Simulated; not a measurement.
A starting guess for Lu:

```xyz
2
Lattice="3.5100 0.0000 0.0000 -1.7550 3.0397 0.0000 0.0000 0.0000 5.5633" Properties=species:S:1:pos:R:3 pbc="T T T"
Lu     0.0000     2.0265     4.1725
Lu     1.7550     1.0132     1.3908
```

Q: What pressure does DFT-PBE+D3(BJ) with PAW potentials find here?

A: -2.9 GPa.

Q: Cell and atoms are relaxed under the start's symmetry. What changes?

A: The volume shrinks by 6.3 % and the energy changes by -19 meV/atom; space group P6_3/mmc. Structure at the end of this first relaxation, on a coarse k-mesh:
```xyz
2
Lattice="3.4536 0.0000 0.0000 -1.7268 2.9909 0.0000 0.0000 0.0000 5.3837" Properties=species:S:1:pos:R:3 pbc="T T T"
Lu     0.0000     1.9939     4.0378
Lu     1.7268     0.9970     1.3459
```

The cell was relaxed with PBE+D3(BJ) under the symmetry of its start. The pairwise dispersion correction was not fitted to metals. Scalar-relativistic: spin–orbit coupling is off unless named, which matters more the heavier the elements.

Potentials: the later of the program's two PAW sets.
